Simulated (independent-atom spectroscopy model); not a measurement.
Model calculation of the specular X-ray reflectivity by Parratt recursion with Névot-Croce roughness and Henke factors; no beam divergence or background; θ is the grazing angle of incidence, not 2θ. Photon energy 8047.8 eV (λ = 1.5406 Å).

Q: A film of Sc lies on Si (density 2.33 g/cm³, roughness 0.61 nm). What thickness, density and surface roughness give this curve?

(θ (°), log₁₀ R): (0.100, -0.03), (0.150, -0.05), (0.200, -0.10), (0.250, -0.59), (0.300, -1.06), (0.350, -1.55), (0.400, -2.07), (0.450, -2.44), (0.500, -2.56), (0.550, -2.64), (0.600, -2.79), (0.650, -3.04), (0.700, -3.37), (0.750, -3.70), (0.800, -3.85), (0.850, -3.84), (0.900, -3.88), (0.950, -4.01), (1.000, -4.25), (1.050, -4.61), (1.100, -4.97), (1.150, -5.04), (1.200, -4.96), (1.250, -4.95), (1.300, -5.08), (1.350, -5.35), (1.400, -5.78), (1.450, -6.32), (1.500, -6.30), (1.550, -6.07), (1.600, -6.02), (1.650, -6.13), (1.700, -6.42), (1.750, -6.95), (1.800, -8.11), (1.850, -7.65), (1.900, -7.18), (1.950, -7.08), (2.000, -7.18), (2.050, -7.46), (2.100, -7.98), (2.150, -8.89), (2.200, -8.60), (2.250, -8.20), (2.300, -8.11), (2.350, -8.20), (2.400, -8.44), (2.450, -8.80)

A: The curve was made with thickness 12.4 nm, density 2.94 g/cm³ and roughness 0.92 nm. In a fit the fringe spacing fixes the thickness, the fringe contrast, and the critical angle where the film's is the higher one, the density, and the decay at high angle the roughness. Three successive clear minima on this grid, from 1.45° to 2.15°, give λ/(2Δsin θ) ≈ 13 nm without a refraction correction.
